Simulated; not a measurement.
BeS (rock salt, Fm-3m), PBEsol in a plane-wave PAW code. The conduction-band minimum lies at X, with 3 equivalent valleys. Second derivatives d²E/dk² of the lowest band at one valley (eV·Å²), along Cartesian directions:

| direction | d²E/dk² |
|---|---|
| [100] | 7.522 |
| [010] | 26.07 |
| [001] | 26.07 |
| [110] | 16.80 |
| [101] | 16.80 |
| [011] | 26.04 |

Find the principal effective masses, the density-of-states mass and the conductivity mass.

Off-diagonal terms follow from H_xy = H[110] − (H_xx + H_yy)/2, and m*/mₑ = 7.620 eV·Å² over each eigenvalue: 0.29, 0.29, 1.0. One valley's DOS mass (m₁m₂m₃)^(1/3) = 0.44, conductivity mass 3/(Σ 1/mᵢ) = 0.38 mₑ.

What effective density of states Nc follows at 300 K for parabolic valleys?

Nc = 2.509e19 × 3 × (0.44)^(3/2) ≈ 2.2e19 cm⁻³.

The start of the workflow was typed in or built on a structure type; neither database checked (COD, Materials Project) lists it. COD files the formula under space group No. 216, so this cell is another polymorph or a model. Whether it is the stable phase at ambient conditions was not checked. The PBEsol relaxation kept the symmetry of its start. At this level the phase is dynamically unstable (imaginary phonons).

Potentials: the earlier of the program's two PAW sets. The files were generated under PBE; for other functionals the program regenerates the frozen cores, and for LDA and PBEsol the local potential too.

Edges and masses are those of Kohn–Sham bands, whose gap is no quasiparticle gap.
